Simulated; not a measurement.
The cell whose phonons are given is a generated cell of Ti: the first start was made by placing the elements on the sites of a structure type, and the end was not matched to a known phase here, so it may be hypothetical. Known forms of Ti include space group No. 194.

Phonons of a relaxed structure of Ti by density-functional perturbation theory (low response-accuracy setting, no LO–TO term) at Γ and zone-boundary points with q components 0 or ½ of the primitive reciprocal vectors. Level of theory: r2SCAN (plane waves to 500 eV, PAW, scalar-relativistic). Γ-centred k-mesh 16×16×16, Fermi–Dirac smearing 0.05 eV. The values are rounded to 5 cm⁻¹; in metals and narrow-gap cells they move by 10 % and more with mesh and smearing.

```
CELL_PARAMETERS angstrom
      0.00000     2.05524     2.05524
      2.05524     0.00000     2.05524
      2.05524     2.05524     0.00000
ATOMIC_POSITIONS crystal
  Ti 0.00000 0.00000 0.00000
```

Space group Fm-3m (No. 225), fcc (Cu type).

```tsv
q	wavenumbers (cm⁻¹; i marks imaginary)
Γ	0 (×3)
L (½, 0, 0)	105 (×2), 150
X (½, ½, 0)	185 (×2), 215
```

No instability shows at these points (nothing beyond 15i cm⁻¹, the threshold used here). Other wavevectors were not sampled, so this does not prove stability.

No spin polarisation in the result.
